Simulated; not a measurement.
Notes on SrPd$_{2}$

```xyz
6
Lattice="0.0000 3.8513 3.8513 3.8513 0.0000 3.8513 3.8513 3.8513 0.0000" Properties=species:S:1:pos:R:3 pbc="T T T"
Pd    4.8141    4.8141    4.8141
Pd    4.8141    2.8884    2.8884
Pd    2.8884    2.8884    4.8141
Pd    2.8884    4.8141    2.8884
Sr    0.0000    0.0000    0.0000
Sr    1.9256    1.9256    1.9256
```

Level: LDA, no spin polarisation; 420 eV; 8×8×8 Γ-centred mesh; fermi-dirac occupations (width 0.1 eV); the program, fixed geometry.

**At the Fermi level.** It is a metal, with about 2.6 states/eV a cell as the mean within 0.25 eV of the Fermi level.
**Charges.** Bader charges in e: Sr +1.22, Pd -0.61. In the mean Sr gives up most and Pd takes most.
**Stress.** The pressure is -0.8 GPa (compression positive), so with the atoms held at these fractions the cell would first shrink.
**Formation energy.** -0.67 eV an atom against the elements' usual phases (free molecules for gases, crystals otherwise, with no correction for O₂ or N₂), so it is bound against them; other compounds may still compete. Relaxing would lower it.
**Contacts.** Pd–Pd at 2.72 Å: least valence density 0.33 e/Å³ and ELF 0.23 there. Pd–Sr at 3.19 Å: least valence density 0.13 e/Å³ and ELF 0.10 there. Sr–Sr at 3.34 Å: least valence density 0.06 e/Å³ and ELF 0.02 there. Both are smooth PAW fields, read partly inside the augmentation spheres.

Origin: a known structure type with other elements, at an estimated volume, so it need not be a known compound.

The run behind this (6 atoms in its input) took 25 s of wall time on one thread (processor not recorded). The program was a development build.
